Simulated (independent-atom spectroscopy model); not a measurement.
**Simulated characterisation of ErSe**

Density 8.949 g/cm³ (from a DFT-relaxed cell); formula mass 246 g/mol; mass fractions Er 67.9 %, Se 32.1 %.

**Photoelectron survey.** Simulated without chemical shifts from Dirac-Slater cross sections, dipole angular factors and TPP-2M paths; analyser transmission is flat. The TPP-2M gap parameter is set to 0, which shortens the paths if the solid is an insulator. At this photon energy non-dipole terms are ignored and TPP-2M is extrapolated. Listed are full shells bound by more than 14 eV, with kinetic energy above 150 eV and area above 1 % of the strongest (a doublet is listed only if both partners pass the cuts on binding and kinetic energy, and then whole if its stronger partner passes 1 %); Auger lines and the 2s levels of N, O and F are left out, and shallow levels are bands in real solids.

Conditions: photon energy 2984.3 eV, 54.7° between source and analyser.

```csv
binding energy (eV),assignment,relative intensity
24.7,Er 5p3/2,2.8
31.4,Er 5p1/2,1.5
50.6,Er 5s,1.6
54.6,Se 3d5/2,2.0
55.5,Se 3d3/2,1.4
160.7,Se 3p3/2,9.3
166.5,Se 3p1/2,4.9
167.6,Er 4d,41.3
229.6,Se 3s,6.4
320.2,Er 4p3/2,20.8
366.2,Er 4p1/2,10.5
449.8,Er 4s,8.4
1409.0,Er 3d5/2,100.0
1433.9,Se 2p3/2,49.6
1453.0,Er 3d3/2,69.9
1474.3,Se 2p1/2,25.8
1652.0,Se 2s,21.2
1812.0,Er 3p3/2,48.2
2006.0,Er 3p1/2,19.8
2206.0,Er 3s,11.5
```

**Photon attenuation.** Computed as the mass-weighted sum of elemental attenuation coefficients from the Elam tables.

```
hν (keV)  μ/ρ (cm²/g)  half-value layer (mm)  photo (%)  coherent (%)  incoherent (%)
      10        226.7                0.00342       98.5           1.4             0.0
      15        108.3                0.00715       98.0           1.9             0.1
      20        50.80                 0.0152       97.0           2.9             0.2
    22.2        38.44                 0.0202       96.5           3.3             0.2
      50        4.387                  0.177       88.6           8.9             2.5
   122.1        1.601                  0.484       87.9           5.5             6.6
     147        1.008                  0.768       83.5           6.3            10.2
     150       0.9597                  0.807       83.0           6.3            10.7
     300       0.2217                   3.49       53.8           7.7            38.5
     393       0.1468                   5.28       40.0           6.9            53.0
```

**Electron-excited X-ray lines.** Calculated thin-foil intensities (RBEB ionisation, xraylib yields and rates) for an ideal detector. Only a fixed set of main lines is modelled (Kα, Kβ; from Sc Lℓ, Lη, Lα, Lβ1-4,6,15, Lγ1-3; from Gd Mα and Mβ, which are rough), and Siegbahn partners within 80 eV are merged at their weighted mean. Lines under 0.5 % are left out.

Conditions: 80 keV beam, spectrum up to 20 keV.

Peaks as energy (keV) (assignment, relative intensity): 1.204 (Se Lℓ, 3.8), 1.245 (Se Lη, 1.5), 1.379 (Se Lα1,2, 86.1), 1.405 (Er Mα1,2, 100.0), 1.419 (Se Lβ1, 36.8), 1.449 (Er Mβ, 34.2), 1.490 (Se Lβ3,4, 5.0), 6.151 (Er Lℓ, 3.0), 6.944 (Er Lα1,2, 68.7), 7.058 (Er Lη, 0.79), 7.745 (Er Lβ4, 5.6), 7.811 (Er Lβ1, 29.5), 7.909 (Er Lβ6, 0.70), 7.939 (Er Lβ3, 7.6), 8.189 (Er Lβ2,15, 11.7), 9.088 (Er Lγ1, 5.2), 9.412 (Er Lγ2,3, 3.2), 11.208 (Se Kα1,2, 50.2), 12.494 (Se Kβ1,3, 7.5).

**X-ray optical constants.** Calculated from Henke scattering factors for independent atoms, n = 1 − δ + iβ; rough below about 100 eV and near edges. The attenuation length counts photoabsorption alone, and no critical angle is given where β exceeds 0.3 δ.

| hν (eV) | δ | β | attenuation length (μm) | critical angle (°) |
| --- | --- | --- | --- | --- |
| 88.3 | 2.498e-02 | 2.864e-02 | 0.0390 | – |
| 183.3 | 1.179e-02 | 1.600e-02 | 0.0336 | – |
| 676.8 | 2.076e-03 | 7.618e-04 | 0.191 | – |
| 1253.6 | 5.246e-04 | 1.207e-04 | 0.652 | 1.86 |
| 2293.2 | 2.585e-04 | 1.039e-04 | 0.414 | – |
| 2780 | 1.866e-04 | 5.374e-05 | 0.660 | 1.11 |
| 4510.8 | 7.274e-05 | 9.832e-06 | 2.22 | 0.691 |
| 8470 | 1.880e-05 | 2.432e-06 | 4.79 | 0.351 |
| 19600 | 4.008e-06 | 2.388e-07 | 21.1 | 0.162 |

The total electron density is 2.23 per Å³.
